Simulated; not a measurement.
## CdS with Zn: from mixing energies to a miscibility estimate

Theory: DFT PBE, scalar-relativistic, plane waves, PAW. (420 eV cutoff, 8×8×8 k-mesh, Gaussian smearing of 0.02 eV, no spin polarisation)

Reference structure (relaxed):

```yaml
crystal:
  lattice:
    - [0.00000, 2.96289, -2.96289]
    - [-5.92579, 0.00000, 0.00000]
    - [2.96289, 2.96289, 5.92579]
  atoms:
    - { symbol: Cd, position: [0.33333, 0.33333, 0.66667] }
    - { symbol: Cd, position: [0.00000, 0.00000, 0.00000] }
    - { symbol: Cd, position: [0.66667, 0.66667, 0.33333] }
    - { symbol: S, position: [0.16667, 0.91667, 0.33333] }
    - { symbol: S, position: [0.83333, 0.58333, 0.66667] }
    - { symbol: S, position: [0.50000, 0.25000, 0.00000] }
```

Zn takes some of the 3 Cd sites (atoms counted from 1 above); cell and atoms relax within the symmetry of each ordered start. Mixing energies are taken at zero smearing, per mixed site, over the two end members in this structure (F-43m (216); 26.01 and 20.17 Å³/atom), which needn't be the usual structure of either.

The lowest cell of each fraction:

| x(Zn) | sites with Zn | ΔH (meV/site) |
| --- | --- | --- |
| 0.333 | 1 | 20.1 |
| 0.667 | 2 3 | 18.9 |

Problem. Read these as a regular solution, ΔH = Ω x(1 − x). What Ω does each fraction give, and does one Ω describe them?

Solution.
| x(Zn) | x(1 − x) | Ω (meV) | ideal entropy (k_B/site) |
| --- | --- | --- | --- |
| 0.333 | 0.2222 | 90 | 0.637 |
| 0.667 | 0.2222 | 85 | 0.637 |

A least-squares fit gives Ω = 88 meV. The values lie close, so the parabola is a fair summary.

Problem. What does that say about mixing at finite temperature?

Solution. Ω > 0 means a miscibility gap at low temperature. With ideal entropy the free energy Ωx(1 − x) + k_BT[x ln x + (1 − x) ln(1 − x)] loses its double well at T_c = Ω/2k_B = 510 K. At 1000 K the spinodal, x(1 − x) = k_BT/2Ω, has no solution, so the solution is stable at all fractions. The end members differ by 8.1 % in mean lattice spacing, so strain energy is a likely large part of Ω. The estimate takes small ordered cells for a random alloy and leaves out vibrations, short-range order, melting and other structures, so it gives a scale, not a phase diagram.

Problem. The gaps are 1.04 eV at x = 0, 2.01 eV at x = 1 and 1.24 eV at 0.333, 1.55 eV at 0.667. What bowing parameter b in E_g = (1 − x)E_0 + xE_1 − b x(1 − x) follows?

Solution. b = 0.58 eV at x = 0.333, b = 0.64 eV at x = 0.667. Ordering folds bands and often lowers the gap further than a random alloy does, so these tend to be upper values. Gaps are Kohn–Sham gaps over the whole zone.

Cost: 4 runs of about 4 core-minutes in all, on AMD EPYC 9R45 (Zen 5) (shared hosts).